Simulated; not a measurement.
An input:

Input:
```yaml
crystal:
  lattice:
    - [5.1297792711, 0.0, 0.0]
    - [-2.5648896356, 4.4425191646, 0.0]
    - [0.0, 0.0, 2.9901626828]
  atoms:
    - { symbol: Hg, position: [0.3333333333, 0.6666666667, 0.5] }
    - { symbol: Hg, position: [0.6666666667, 0.3333333333, 0.5] }
    - { symbol: Hg, position: [0.0, 0.0, 0.0] }
kpoints:
  mp_grid: { grid: [9, 9, 14] }
  band_path:
    path:
      - [[0.0, 0.0, 0.0], [0.5, 0.0, 0.0], [0.3333333333, 0.3333333333, 0.0], [0.0, 0.0, 0.0], [0.0, 0.0, 0.5], [0.5, 0.0, 0.5], [0.3333333333, 0.3333333333, 0.5], [0.0, 0.0, 0.5]]  # Γ-M-K-Γ-A-L-H-A
      - [[0.5, 0.0, 0.5], [0.5, 0.0, 0.0]]  # L-M
      - [[0.3333333333, 0.3333333333, 0.5], [0.3333333333, 0.3333333333, 0.0]]  # H-K
    npoints: 12
basis: { xc_grid: 2 }
hamiltonian:
  xc: lda
  pseudopotentials: { kind: paw }
scf:
  n_extra_bands: 8
  convergence: { dr2_threshold: 0.0000000001 }
  occupations: { method: gaussian, width: 0.1 }
checkpoint: { write: metal.run }
output:
  forces: true
  stress: true
  eigenvalues: true
  cutoff_correction: 700 eV
  dos:
    e_range: [-15.0, 12.0]
    de: 0.05
    nscf_kmesh: { grid: [14, 14, 21] }
    projected: { site_lists: { cell: [Hg] } }
```

Q: How many symmetry operations and irreducible k-points will the run report?

A: 24 operations, 96 of 1134 k-points.

Q: With a cutoff of 420 eV, how many plane waves at Γ?

A: 1311.

It took about 40 core-seconds (a rough figure) on shared server cores.

Space group P6/mmm. The workflow started from a Materials Project entry (that database holds measured and hypothetical structures alike); the Crystallography Open Database files this formula in space group No. 191, but the cells were not matched. It is not the usual solid phase (space group No. 166). The LDA relaxation kept the symmetry of its start; its stability against distortions is not shown here. The substance is a gas or liquid at ambient conditions. Scalar-relativistic: spin–orbit coupling is off unless named, which matters more the heavier the elements.

Potentials: the later of the program's two PAW sets.

The program is a plane-wave DFT code.
